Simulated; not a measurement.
# How far is this Mg4Se from the hull?

The calculation used an electronic-structure code, DFT PBE, scalar-relativistic, plane waves, PAW. All cells share a 420 eV cutoff and Γ-centred k meshes spaced about 0.3 Å⁻¹ or finer (0.25 for metals, 2π included). No spin polarisation.

The zero of energy is the elements' standard structures at the same level; no fitted shifts are applied.

Temperature and zero-point effects are left out. The reference form of Se is held partly by dispersion forces, which this level lacks.

The competitors are the elements and 2 reference phases of this chemical system (from databases or known types: MgSe, MgSe2), relaxed at the same level; other known phases may be missing.

The candidate was reached from: a cell proposed by chemical analogy.

```yaml
crystal:
  lattice:
    - [3.63619, 0.00000, 0.00000]
    - [-1.81810, 3.14903, 0.00000]
    - [0.00000, 0.00000, 21.22028]
  atoms:
    - { symbol: Mg, position: [0.00000, 0.00000, 0.00000] }
    - { symbol: Mg, position: [0.66667, 0.33333, 0.15599] }
    - { symbol: Mg, position: [0.33333, 0.66667, 0.84401] }
    - { symbol: Mg, position: [0.66667, 0.33333, 0.61408] }
    - { symbol: Mg, position: [0.00000, 0.00000, 0.50000] }
    - { symbol: Mg, position: [0.33333, 0.66667, 0.38592] }
    - { symbol: Mg, position: [0.00000, 0.00000, 0.27146] }
    - { symbol: Mg, position: [0.00000, 0.00000, 0.72854] }
    - { symbol: Se, position: [0.66667, 0.33333, 0.92182] }
    - { symbol: Se, position: [0.33333, 0.66667, 0.07818] }
```

The lowest competing mixture at this composition:

| phase | space group | source | share of atoms | ΔE_f (eV/atom) |
| --- | --- | --- | --- | --- |
| Mg | - | element | 0.6000 | -0.0019 |
| MgSe | P6_3mc (No. 186) | Materials Project | 0.4000 | -1.261 |

The lowest database cell of Mg (-0.0019) lies slightly below the reference, hence the non-zero entry.

Task: What are the hull's energy here, the candidate's formation energy and its margin?

Result: The hull lies at -0.506 eV/atom, the weighted sum of the last column. The candidate has -0.339 eV/atom, which is 167 meV/atom above it (166 meV/atom from unrounded values). The candidate matches no cell in the subsets of the Crystallography Open Database and the Materials Project at hand. It is metastable at best. Phonons aren't part of this comparison.
